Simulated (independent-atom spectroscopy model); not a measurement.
# Ion backscattering of Sr₂AlPd₂

Material: Sr₂AlPd₂, density 5.621 g/cm³ (from a cell in the Crystallography Open Database). Simulated ion backscattering from a thin film (Rutherford cross sections with L'Ecuyer screening, mean atomic weights, no energy loss or resonances); ideal resolution, and atoms about as light as the ion give no peak.

Conditions: 2 MeV ⁴He ions, scattering angle 150°.

```tsv
energy (keV)	assignment	relative intensity	kinematic factor	cross section (b/sr)
1145	Al	3.9	0.5724	0.242
1686	Sr	68.3	0.8431	2.13
1738	Pd	100.0	0.8690	3.12
```

**Question.** How do the shares of the listed intensity compare with the atomic fractions?

**Answer.** Pd: 58.1 % of the intensity, 40.0 % of the atoms; Sr: 39.7 % of the intensity, 40.0 % of the atoms; Al: 2.3 % of the intensity, 20.0 % of the atoms. The Rutherford cross section grows roughly as Z².
